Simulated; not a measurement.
Cs2SnI6 (K2PtCl6 type, space group Fm-3m)

```xyz
9
Lattice="0.0000 5.9191 5.9191 5.9191 0.0000 5.9191 5.9191 5.9191 0.0000" Properties=species:S:1:pos:R:3 pbc="T T T"
Cs     2.9596     2.9596     2.9596
Cs     8.8787     8.8787     8.8787
Sn     0.0000     0.0000     0.0000
I      2.8849     5.9191     5.9191
I      8.9533     5.9191     5.9191
I      5.9191     2.8849     5.9191
I      5.9191     8.9533     5.9191
I      5.9191     5.9191     2.8849
I      5.9191     5.9191     8.9533
```

Equation-of-state scan: isotropic scaling of the cell above, V₀ being its volume. The atoms relax within the cell's symmetry.

Computed with r2SCAN (plane waves to 500 eV, PAW, scalar-relativistic). k mesh 5×5×5 (Γ-centred), Fermi-Dirac smearing 0.05 eV. Energies are smeared free energies. Compression counts positive. Cs2SnI6 was relaxed with its symmetry unable to fall. Spin-orbit coupling is left out, though I is heavy. ΔE is measured from the relaxed starting cell.

| V (Å³/atom) | ΔE (meV/atom) |
|---|---|
| 38.711 | 59.4 |
| 39.940 | 38.0 |
| 41.169 | withheld |
| 42.398 | 11.6 |
| 43.627 | 4.8 |
| 44.856 | 1.1 |
| 46.085 | 0.0 |
| 47.314 | 1.0 |
| 48.542 | 3.6 |
| 49.771 | 7.5 |
| 51.000 | 12.5 |
| 52.229 | 18.2 |
| 53.458 | 24.6 |

Q: Fit a third-order Birch-Murnaghan form (E₀, V₀, B₀, B₀′ free) to the given rows and predict ΔE at V = 41.169.

A: Least squares on the 12 given rows: ΔE = E₀ + (9V₀B₀/16)·y²·[2 + (B₀′ − 4)y], y = (V₀/V)^(2/3) − 1, with V₀ = 46.082 Å³/atom, B₀ = 10.09 GPa (160.2 GPa = 1 eV/Å³; the term in eV is multiplied by 1000), B₀′ = 7.23, E₀ = 0.01 meV/atom; root-mean-square residual 0.03 meV/atom. At 41.169 the fit gives 22.4 meV/atom; the calculation gives 22.4 meV/atom, the same to the digits shown. For the pressure the fit gives 1.70 GPa against the computed 1.70 GPa.

(A scan under strain: stresses follow from slopes of the energy per volume, elastic moduli from its curvatures.)
